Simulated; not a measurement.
Name crystals whose computed values (PBEsol in a plane-wave PAW code) fall in these windows: Θ_D (K) 240 to 310; G_Hill (GPa) 51 to 70.



| crystal | Θ_D (K) | G_Hill (GPa) |
|---|---|---|
| GePt, Pnma (Pt on 4c, Ge on 4c) | 280 | 62.0 |
| GaPt, P2_13 (Ga on 4a, Pt on 4a) | 280 | 62.7 |
| ZrIr, L1₀ or tetragonal B2 | 260 | 54.6 |
| SnPt3, Cu3Au type | 258 | 68.8 |
| BeAu, P2_13 (Be on 4a, Au on 4a) | 291 | 55.6 |
Others may fit too.

Standing as an ambient phase not checked: GaPt, P2_13 (Ga on 4a, Pt on 4a); ZrIr, L1₀ or tetragonal B2; SnPt3, Cu3Au type; BeAu, P2_13 (Be on 4a, Au on 4a). Perhaps ordered models of mixed-site phases: GaPt, P2_13 (Ga on 4a, Pt on 4a). All cells were relaxed under the symmetry of their starts (and spin orders); stability against distortions was not tested throughout. Rows with no word on spin ran without spin polarisation. Scalar-relativistic: spin–orbit coupling is off unless named, which matters more the heavier the elements.

Potentials: the later of the program's two PAW sets.
